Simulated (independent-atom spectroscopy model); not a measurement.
## Rb₂PtF₆: electron backscattering and penetration

Material: Rb₂PtF₆, density 5.502 g/cm³ (from a DFT-relaxed cell). Monte Carlo simulation with 6000 electron tracks, free-atom Dirac elastic cross sections and the Joy-Luo stopping power; no straggling, secondaries or channelling.

Beam tilt 0° from the normal.

```
beam (keV)  backscatter coefficient  mean exit energy / beam energy  depth holding 99 % of tracks (nm)  median deposition depth (nm)  radius holding 90 % of exits (nm)
         2                     0.32                            0.70                                 53                            16                                 23
         3                     0.32                            0.71                                 94                            28                                 44
        25                     0.36                            0.72                               2500                           750                               1300
```

Run: 0.86 s of CPU time on 1 thread of Intel(R) Xeon(R) Processor @ 2.60GHz (shared host), peak memory 0.87 GiB.
